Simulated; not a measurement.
Task: SiOs in space group P2_13 (No. 198; Si on 4a, Os on 4a) is relaxed with PBEsol (plane waves, PAW). What lattice parameters of the conventional cell result?

Result: a = 4.743 Å.

Task: Give the free coordinates with the occupied sites.

Result: In one choice of origin and axes:

```
atom  site  symmetry       x       y       z
----  ----  --------  ------  ------  ------
Si      4a       .3.  0.8367  0.8367  0.8367
Os      4a       .3.  0.1259  0.1259  0.1259
```

Task: Is it a metal or does it have a gap at this level?

Result: A gap of 0.49 eV, indirect.

The first step of the workflow began from a Materials Project structure, measured or hypothetical; the Crystallography Open Database files this formula in space group No. 198, but the cells were not matched. Its standing as an ambient phase is unchecked. Symmetry was held in the PBEsol relaxation; its stability against distortions is not shown here. The run is not spin-polarised. Scalar-relativistic: spin–orbit coupling is off unless named, which matters more the heavier the elements.

Potentials: the later of the program's two PAW sets.
